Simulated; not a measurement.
Na3LiP2O7: ¹⁷O NMR of the central transition

Cell: a Materials Project structure (computed, not necessarily an observed phase).

```xyz
26
Lattice="2.7802 -4.6213 0.0000 2.7802 4.6213 0.0000 0.0000 0.0000 12.4212" Properties=species:S:1:pos:R:3 pbc="T T T"
Na    1.9456    0.0000    6.2106
Na    3.6148    0.0000    0.0000
Na    2.0844    3.0270    7.6861
Na    2.0844   -3.0270    4.7351
Na    3.4760   -3.0270    1.4755
Na    3.4760    3.0270   10.9457
Li    2.7802   -0.3449    9.3159
Li    2.7802    0.3449    3.1053
P     1.9982   -3.0593    8.0554
P     1.9982    3.0593    4.3658
P     3.5622    3.0593    1.8448
P     3.5622   -3.0593   10.5764
O     3.6110    0.5930    7.8041
O     3.6110   -0.5930    4.6171
O     1.9494   -0.5930    1.5935
O     1.9494    0.5930   10.8278
O     3.0222   -3.0084    6.9179
O     3.0222    3.0084    5.5033
O     2.5382    3.0084    0.7073
O     2.5382   -3.0084   11.7139
O     1.5294   -1.6717    8.5212
O     1.5294    1.6717    3.9000
O     4.0311    1.6717    2.3106
O     4.0311   -1.6717   10.1106
O     2.7802   -3.7614    9.3159
O     2.7802    3.7614    3.1053
```

Atoms are numbered from 1 in the order listed; like atoms form one site, named after its first atom.

All values are calculated (DFT, r2SCAN, plane waves and PAW, scalar-relativistic, 500 eV cutoff, Γ-centred 5×5×2 k-points, Fermi–Dirac smearing 0.02 eV), not measured.

¹⁷O has I = 5/2 and Q = -25.58 mb (Pyykkö 2018); at 28.2 T its Larmor frequency is ν₀ = 162.8 MHz. Only the quadrupole interaction is simulated: positions count from each site's isotropic chemical shift, and J coupling is left out, as are shift anisotropy and dipolar coupling, which fast spinning averages.

Q: What does the ¹⁷O spectrum (fast magic-angle spinning) show for each site?

A: 

```tsv
site	first shell	C_Q (MHz)	η	P_Q (MHz)	δ_QIS (ppm)	breadth (kHz)
O13	1 P at 1.54 Å, 1 Li at 1.96 Å, angle 120°; also 3 Na at 2.38–2.88 Å	-5.38	0.14	5.39	-6.58	2.39
O17	1 P at 1.53 Å; also 4 Na at 2.38–3.27 Å	-5.26	0.08	5.27	-6.28	2.24
O21	1 P at 1.54 Å, 1 Li at 1.99 Å, angle 122°; also 3 Na at 2.38–2.88 Å	-5.24	0.15	5.25	-6.25	2.27
O25	2 P at 1.64 Å, angle 129°; also 2 Na at 3.03 Å, 2 Li at 3.03 Å	-7.94	0.52	8.29	-15.5	5.87
```

δ_QIS = −(ν_Q²/30ν₀²)[I(I+1) − 3/4](1 + η²/3) × 10⁶ ppm with ν_Q = 3|C_Q|/[2I(2I−1)]; it falls as 1/B₀² in ppm, and the breadth as 1/B₀ in kHz.

At O13 and O21 V_zz points along the shorter of its two bonds, to P (within 3°) in each case. At O17 V_zz points along its bond to P (within 2°). At O25 V_zz runs parallel to the line that joins its two neighbours (within 1°).

The largest force is 0.6 eV/Å, so the atoms aren't at the calculated equilibrium and relaxing them would move these values.

The run behind this (26 atoms in its input) needed 3.3 min of wall time on one thread of Arm Neoverse V1. Launch command: `dft run input.yaml --threads 1 --pin off --max-ram 2560MiB --backend cpu --events-out ev --progress --plain --runs-dir out`. The host was shared, so the time is rough. The program was a development build.
